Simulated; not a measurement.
TaS₂ (CdI2 type)

```
TaS2
1.0
    3.36719     0.00000     0.00000
   -1.68360     2.91607     0.00000
    0.00000     0.00000     5.95486
Ta S
1 2
Cartesian
  0.00000   0.00000   0.00000
  0.00000   1.94405   1.51874
  1.68360   0.97202   4.43612
```

This relaxed cell (volume V₀) is scaled evenly in all directions, its shape held. The atoms relax within the cell's symmetry.

These are r2SCAN+rVV10 (plane waves to 500 eV, PAW, scalar-relativistic) values and carry that method's errors. k mesh 16×16×8 (Γ-centred), Fermi-Dirac smearing 0.05 eV. Compression counts positive. Spin-orbit coupling is left out, though Ta is heavy. TaS2 is run without spin polarisation. TaS2 was relaxed with its symmetry unable to fall. The PAW data are the program's earlier set.

At one point of the scan the stress tensor (GPa) is:

```
    3.8      0.0      0.0
    0.0      3.8      0.0
    0.0      0.0      1.3
```

Question: Which point is it?
A) V/V₀ = 0.955
B) V/V₀ = 0.985
C) V/V₀ = 0.970
D) V/V₀ = 0.940

Answer: A, V/V₀ = 0.955

(A scan under strain: stresses follow from slopes of the energy per volume, elastic moduli from its curvatures.)
